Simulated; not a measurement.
**CaTiO$_{3}$: settings compared**

The input file (plane waves):

```yaml
crystal:
  lattice:
    - [2.67578043, 2.70807955, -3.8123058]
    - [2.67578043, -2.70807955, 0.0]
    - [2.67578043, 2.70807955, 3.8123058]
  atoms:
    - { symbol: Ca, position: [0.25, 0.5, 0.25] }
    - { symbol: Ca, position: [0.75, 0.5, 0.75] }
    - { symbol: Ti, position: [0.25, 0.0, 0.75] }
    - { symbol: Ti, position: [0.75, 0.0, 0.25] }
    - { symbol: O, position: [0.0, 0.0, 0.0] }
    - { symbol: O, position: [0.5, 0.0, 0.5] }
    - { symbol: O, position: [0.0, 0.0, 0.5] }
    - { symbol: O, position: [0.5, 0.0, 0.0] }
    - { symbol: O, position: [0.25, 0.5, 0.75] }
    - { symbol: O, position: [0.75, 0.5, 0.25] }
  symmetry: { tolerance: 0.0003 }
kpoints:
  mp_grid: { grid: [4, 5, 4], shift: [0, 0, 0] }
magnetization:
  spin_polarized: false
scf:
  occupations: { method: fermi_dirac }
hamiltonian:
  pseudopotentials: { kind: paw }
  xc: r2scan
basis:
  ecutwfc: 500
output:
  forces: true
  stress: true
  eigenvalues: true
```

Launch command:

```bash
dft run input.yaml --threads 1 --pin off --max-ram 2560MiB --backend cpu --events-out ev --progress --plain --runs-dir out
```

Origin of the cell: a database entry, scaled a little.

The smearing width isn't typed, so it takes its default of 0.1 eV.

Output of this run (shortened):

```
SCF iter   1: F=—  HF=-12081.511746 eV  Δρ=1.95e-2  dr2=4.82e-1  dr2_τ=5.45e-1
SCF iter   2: F=—  HF=-12081.739667 eV  Δρ=7.81e-3  dr2=2.75e-2  dr2_τ=1.93e-2  defer=78
SCF iter   3: F=—  HF=-12081.737676 eV  Δρ=3.45e-3  dr2=7.92e-3  dr2_τ=6.00e-4  defer=51
SCF iter   4: F=—  HF=-12081.736721 eV  Δρ=1.15e-3  dr2=6.81e-4  dr2_τ=1.52e-4  defer=51
SCF iter   5: F=—  HF=-12081.736635 eV  Δρ=2.25e-4  dr2=3.44e-5  dr2_τ=4.78e-6  defer=51
SCF iter   6: F=—  HF=-12081.736641 eV  Δρ=5.62e-5  dr2=3.65e-6  dr2_τ=2.98e-7  defer=51
SCF iter   7: F=—  HF=-12081.736641 eV  Δρ=2.66e-5  dr2=6.17e-7  dr2_τ=8.51e-8  defer=51
SCF iter   8: F=-12081.736641 eV  HF=-12081.736641 eV  Δρ=8.55e-6  dr2=8.43e-8  dr2_τ=4.94e-9
SCF 1 converged in 8 iterations: F = -12081.736641 eV  dr2 = 8.43e-8
SCF converged after 8 iterations
Free energy (F): -12081.736641 eV
Harris-Foulkes:  -12081.736641 eV  (|F-HF|=5.64e-8)
Internal energy: -12081.736637 eV  (E = F + TS)
E sigma→0 (E₀):  -12081.736639 eV
Entropy (-TS):   -0.000003 eV (-0.000 meV/atom)
Fermi energy:    10.814728 eV
--- Per-component energies (eV) ---
  E_band       = -591.193711
  E_kinetic    = 2174.937268
  E_local      = -4801.917221  (includes V_loc(G=0)·N_el)
  E_nonlocal   = 412.121712
  E_hartree    = 1769.996838
  E_xc         = -910.435452
  E_vxc        = -1302.773162  (∫ρ·V_xc dr)
  E_paw        = -4796.493370  (= ΣΔE_a)
  E_vpaw       = -696.629714  (= ΣTr[D̂ρ^β])
  E_aug_tail   = 0.006850  (compensation charges beyond the density's cutoff)
  E_vtau       = 83.063997  (kinetic-family band-sum trace: ∫τ·v_τ [+ j·A + Jᵃ·Aᵃ] dr)
  E_ewald      = -5928.813373
  E_core_change = -1.139890  (= ΣΔE_core)
  E_smearing   = -0.000003  (= −TS)
  Σ components = -12081.736641   (vs F -12081.736641, Δ=0.00e0)
--- Forces (eV/Å), atoms counted from 1 ---
  atom   1  Ca     0.000000     0.000000     0.000000
[… 4 lines left out …]
  atom   6  O      0.000000     0.000000     0.000000
  atom   7  O      0.000000     0.000000     0.000000
  atom   8  O      0.000000     0.000000     0.000000
  atom   9  O      0.000000     0.000000     0.000000
  atom  10  O      0.000000     0.000000     0.000000
  max |Σ_I F_I| component: 0.0 eV/Å
--- Stress (GPa, compression-positive) ---
        8.623253      -0.010827       0.000000
       -0.010827       5.959761       0.000000
        0.000000       0.000000       6.847297
  P = ⅓ Tr σ = 7.1434 GPa (71.434 kbar)
```

The same input was run again with these changes:

1. `scf.lower_state_search` default → "off"; `total_charge` default → -1; `scf.initial_density.chi_scale` default → 0.3
2. `hamiltonian.xc` r2scan → lda
3. `scf.algorithm` default → density_mixing; `scf.occupations.method` fermi_dirac → tetrahedron_uncorrected
4. `hamiltonian.xc` r2scan → lda; `scf.n_extra_bands` default → 8

| run | end | SCF iterations | P (GPa) | max force component (eV/Å) | moment (μB) | ΔE(σ→0) (meV/atom) |
| --- | --- | --- | --- | --- | --- | --- |
| base | converged | 8 | 7.14 | 0.000 | – | 0 |
| 1 | converged | 12 | – | 0.000 | – | – |
| 2 | converged | 6 | -0.79 | 0.000 | – | – |
| 3 | converged | 8 | 7.14 | 0.000 | – | 0.00 |
| 4 | converged | 6 | -0.79 | 0.000 | – | – |

Energies are compared only where functional, datasets, charge and starting cell are the same.

Run 1: charged cell with a uniform background, whose pressure depends on convention; no moments, though an odd count or open d shells may carry them; the k mesh is coarse if the cell is a metal.

The base run ran for 11 s of wall time on 1 CPU thread(s) of a shared host, from the program's own first density.
